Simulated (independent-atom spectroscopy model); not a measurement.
## Electron backscattering and penetration of YbIn₂Ni

Material: YbIn₂Ni, density 9.086 g/cm³ (from a cell in the Crystallography Open Database). Monte Carlo simulation with 6000 electron tracks, free-atom Dirac elastic cross sections and the Joy-Luo stopping power; no straggling, secondaries or channelling.

Beam tilt 70° from the normal.

```
beam (keV)  backscatter coefficient  mean exit energy / beam energy  depth holding 99 % of tracks (nm)  median deposition depth (nm)  radius holding 90 % of exits (nm)
         2                     0.62                            0.77                                 30                           5.7                                 18
        15                     0.65                            0.84                                580                           140                                320
        30                     0.65                            0.85                               1800                           470                                980
```

Run: 1.0 s of CPU time on 1 thread of Intel(R) Xeon(R) Processor @ 2.60GHz (shared host), peak memory 0.87 GiB.
